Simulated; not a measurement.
**Polymorphs of Mg₂GeN**

Theory: DFT PBE, scalar-relativistic, plane waves, PAW. All cells share a 420 eV cutoff and Γ-centred k meshes spaced at most about 0.3 Å⁻¹ (about 0.25 or finer for metals, 2π included). No spin polarisation.

Energies over the elements count from the elements' standard structures at the same level (N₂ as a molecule), with no fitted energy shifts.

These are static total energies at zero pressure. The comparison covers the computed candidates alone. In R-3m, Immm, Pmmm, P4/mmm at 15.2 Å³/atom, P6/mmm and others an odd number of electrons in the primitive cell allows no gap without spin; a larger cell or a magnetic state could open one.

Invented guesses were relaxed alike, and ends that match in structure were merged. ΔE counts from the first row. Coordination counts Ge or N atoms around Mg (for each partner element, those within 1.25 times its shortest distance or 1.15 times the sum of covalent radii, where it is the nearest in units of that sum or under 1.3; a plus sign parts groups by distance over the sum of covalent radii; the shortest distance is added where it exceeds 1.18 times the sum of covalent radii; a slash parts the counts of unlike sites). The ends were matched against large subsets of the Crystallography Open Database and the Materials Project, so a missing match doesn't prove that a structure is unreported.

| # | reached from | type and space group | atoms | Å³/atom | coordination | ΔE (meV/atom) | gap on mesh (eV) | in databases |
| --- | --- | --- | --- | --- | --- | --- | --- | --- |
| 1 | a relaxed cell, shaken at random and relaxed again | P-1 (No. 2) | 8 | 15.7 | Mg 5/3+4 | 0 | 0.00 | no match |
| 2 | CsGdS2 type (R-3m) | R-3m (No. 166) | 4 | 15.6 | Mg 3+3 | 13 | 0.00 | no match |
| 3 | random cell | Immm (No. 71) | 4 | 16.6 | Mg 3+4 | 282 | 0.00 | no match |
| 4 | CuPtO2 type (Pmmm) | Pmmm (No. 47) | 4 | 17.6 | Mg 4 | 394 | 0.00 | no match |
| 5 | random cell | P4/mmm (No. 123) | 4 | 15.2 | Mg 4+4 | 864 | 0.00 | no match |
| 6 | Na2LiN type (P6/mmm) | P6/mmm (No. 191) | 4 | 19.0 | Mg 9 from 2.7 Å | 1165 | 0.00 | no match |
| 7 | TiOF2 type (P4/mmm) | P4/mmm (No. 123) | 4 | 26.6 | Mg 2 | 1327 | 0.00 | no match |

The lowest: Space group P-1 (No. 2), triclinic, a = 3.169 Å, b = 5.559 Å, c = 7.487 Å, α = 103.1°, β = 101.8°, γ = 90.0°. Around Mg on its first site lie 3 N at 2.13–2.14 Å, 3 Mg at 2.79–2.83 Å, 6 Mg at 3.14–3.26 Å and 4 Ge at 3.19–3.31 Å; Mg on its second site is surrounded by 3 N at 2.10–2.12 Å, 3 Mg at 2.75–2.79 Å and 2 Ge at 2.89–2.94 Å; Ge on its first site is surrounded by 2 Ge at 2.78 Å, 2 Mg at 2.89 Å, 2 Ge at 3.17 Å, 4 Mg at 3.29–3.31 Å and 2 N at 3.57 Å; Ge on its second site is surrounded by 2 Ge at 2.78 Å, 2 Mg at 2.94 Å, 2 Ge at 3.17 Å and 4 Mg at 3.19–3.22 Å; N is surrounded by 6 Mg at 2.10–2.14 Å, 6 N at 3.17–3.21 Å and 1 Ge at 3.57 Å. Its energy over the elements is −0.40 eV/atom. A negative formation energy is needed for stability but isn't enough: competing phases decide. An observed structure of this formula, if there is one, may be missing.

```cif
data_structure
_symmetry_space_group_name_H-M 'P-1'
_symmetry_Int_Tables_number 2
_cell_length_a 3.1691
_cell_length_b 5.5588
_cell_length_c 7.4865
_cell_angle_alpha 103.054
_cell_angle_beta 101.832
_cell_angle_gamma 90.007
_cell_volume 125.60
loop_
_atom_site_label
_atom_site_type_symbol
_atom_site_symmetry_multiplicity
_atom_site_Wyckoff_symbol
_atom_site_fract_x
_atom_site_fract_y
_atom_site_fract_z
_atom_site_occupancy
Mg1 Mg 2 i 0.67610 0.37570 0.34741 1
Mg2 Mg 2 i 0.18168 0.86769 0.35904 1
Ge1 Ge 1 a 0.00000 0.00000 0.00000 1
Ge2 Ge 1 c 0.00000 0.50000 0.00000 1
N1 N 2 i 0.24759 0.24917 0.49470 1
```

The second: Space group R-3m (No. 166), trigonal, a = 3.178 Å, c = 21.348 Å. Mg has 3 N at 2.11 Å, 3 Mg at 2.78 Å and 3 Ge at 3.11 Å; Ge has 6 Mg at 3.11 Å and 6 Ge at 3.18 Å; N is surrounded by 6 Mg at 2.11 Å. Counting Ge or N atoms around Mg, the first has Mg 5/3+4 and the second has Mg 3+3. Shaken at random and relaxed again, row 4 falls into row 1, 0.39 eV/atom lower, so it is a saddle point or a shallow minimum. Cells without such a test can be saddle points.

```cif
data_structure
_symmetry_space_group_name_H-M 'R-3m:H'
_symmetry_Int_Tables_number 166
_cell_length_a 3.1780
_cell_length_b 3.1780
_cell_length_c 21.3482
_cell_angle_alpha 90.000
_cell_angle_beta 90.000
_cell_angle_gamma 120.000
_cell_volume 186.73
loop_
_atom_site_label
_atom_site_type_symbol
_atom_site_symmetry_multiplicity
_atom_site_Wyckoff_symbol
_atom_site_fract_x
_atom_site_fract_y
_atom_site_fract_z
_atom_site_occupancy
Mg1 Mg 6 c 0.33333 0.66667 0.95102 1
Ge1 Ge 3 b 0.66667 0.33333 0.83333 1
N1 N 3 a 0.00000 0.00000 0.00000 1
```

Some types were kept out of the candidates beforehand, so the set may lack a known form.
